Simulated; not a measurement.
Simulated powder pattern, Co Kα, λ = 1.79026 Å (kinematic, ideal powder, no thermal factors, no anomalous dispersion; the 30 strongest lines at most, above 1 %, up to 2θ = 90°):

```json
[
 {"2θ (°)": "35.14", "d (Å)": "2.966", "I/Imax (%)": "8.8"},
 {"2θ (°)": "36.47", "d (Å)": "2.860", "I/Imax (%)": "2.3"},
 {"2θ (°)": "40.50", "d (Å)": "2.586", "I/Imax (%)": "96"},
 {"2θ (°)": "41.69", "d (Å)": "2.515", "I/Imax (%)": "57"},
 {"2θ (°)": "43.82", "d (Å)": "2.399", "I/Imax (%)": "5.9"},
 {"2θ (°)": "50.42", "d (Å)": "2.102", "I/Imax (%)": "27"},
 {"2θ (°)": "52.16", "d (Å)": "2.036", "I/Imax (%)": "69"},
 {"2θ (°)": "53.97", "d (Å)": "1.973", "I/Imax (%)": "100"},
 {"2θ (°)": "54.93", "d (Å)": "1.941", "I/Imax (%)": "29"},
 {"2θ (°)": "59.88", "d (Å)": "1.794", "I/Imax (%)": "14"},
 {"2θ (°)": "62.16", "d (Å)": "1.734", "I/Imax (%)": "41"},
 {"2θ (°)": "63.81", "d (Å)": "1.694", "I/Imax (%)": "2.5"},
 {"2θ (°)": "64.25", "d (Å)": "1.683", "I/Imax (%)": "25"},
 {"2θ (°)": "64.78", "d (Å)": "1.671", "I/Imax (%)": "38"},
 {"2θ (°)": "70.75", "d (Å)": "1.546", "I/Imax (%)": "8.5"},
 {"2θ (°)": "72.47", "d (Å)": "1.514", "I/Imax (%)": "4.5"},
 {"2θ (°)": "73.29", "d (Å)": "1.500", "I/Imax (%)": "1.2"},
 {"2θ (°)": "77.50", "d (Å)": "1.430", "I/Imax (%)": "2.3"},
 {"2θ (°)": "77.66", "d (Å)": "1.428", "I/Imax (%)": "19"},
 {"2θ (°)": "78.67", "d (Å)": "1.412", "I/Imax (%)": "3.3"},
 {"2θ (°)": "79.14", "d (Å)": "1.405", "I/Imax (%)": "2.2"},
 {"2θ (°)": "80.85", "d (Å)": "1.380", "I/Imax (%)": "5.2"},
 {"2θ (°)": "81.12", "d (Å)": "1.377", "I/Imax (%)": "1.6"},
 {"2θ (°)": "85.31", "d (Å)": "1.321", "I/Imax (%)": "3.6"},
 {"2θ (°)": "87.55", "d (Å)": "1.294", "I/Imax (%)": "7.1"},
 {"2θ (°)": "87.62", "d (Å)": "1.293", "I/Imax (%)": "15"},
 {"2θ (°)": "88.12", "d (Å)": "1.287", "I/Imax (%)": "4.3"},
 {"2θ (°)": "88.52", "d (Å)": "1.283", "I/Imax (%)": "5.3"}
]
```

The pattern belongs to a structure relaxed with DFT-PBEsol with PAW potentials.

Problem. Pick the material that matches.
A) LaNiO3, R-3c (La on 6a, Ni on 6b, O on 18e)
B) SnGe3, P-4m2 (Ge on 2g, Ge on 1a, Sn on 1c)
C) Ni, fcc (Cu type)
D) NiGe, Pnma (Ni on 4c, Ge on 4c)

Solution. D, NiGe, Pnma (Ni on 4c, Ge on 4c)

Problem. Give the lattice parameters.

Solution. a = 5.284 Å, b = 3.468 Å, c = 5.721 Å.

The PBEsol relaxation kept the symmetry of its start. The run is not spin-polarised.

Potentials: the earlier of the program's two PAW sets. The files were generated under PBE; for other functionals the program regenerates the frozen cores, and for LDA and PBEsol the local potential too.
